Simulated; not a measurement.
Computed with an electronic-structure code, DFT PBE, scalar-relativistic, plane waves, PAW. Settings: cutoff 420 eV, Γ-centred meshes spaced at most about 0.3 Å⁻¹, and about 0.25 Å⁻¹ or finer for metals (2π included), Gaussian smearing. No spin polarisation.

Temperature and zero-point effects are left out.

Two forms of AlRuN were relaxed alike.

A.

```
Al Ru N
1.0
     2.88639    0.00000    0.00000
    -1.44320    2.49969    0.00000
     0.00000    0.00000    9.08102
Al Ru N
2 2 2
Direct
  0.33333 0.66667 0.25287
  0.66667 0.33333 0.75287
  0.00000 0.00000 0.97394
  0.00000 0.00000 0.47394
  0.66667 0.33333 0.11783
  0.33333 0.66667 0.61783
```

B.

```
Al Ru N
1.0
     4.26237    0.00000    0.00000
     0.00000    3.10157    0.00000
    -0.06151    0.00000    5.54431
Al Ru N
2 2 2
Cartesian
  3.0998 1.5508 3.6823
  2.7311 0.0000 0.9042
  0.9890 0.0000 4.4078
  0.9889 1.5508 2.0765
  3.1584 0.0000 4.6687
  3.1838 1.5508 1.8174
```

Problem. Which is lower in energy, and by how much?

Solution. A is lower, by 37 meV/atom. A has space group P6_3mc (No. 186), 10.9 Å³/atom and a gap of 0.19 eV on its mesh; B has space group Pm (No. 6), 12.2 Å³/atom and no gap. Counting N atoms around Al and Ru (those within 1.25 times the shortest such distance or 1.15 times the sum of covalent radii, 1.27 where that leaves under three), A has Al 3, Ru 3 and B has Al 3, Ru 2. The denser one is the lower, and pressure would at first widen the difference. Origin: A, invented; B, invented, then shaken at random and relaxed again.

Kohn–Sham gaps at this level usually fall short of measured ones. Cells relaxed within their symmetry can be saddle points.
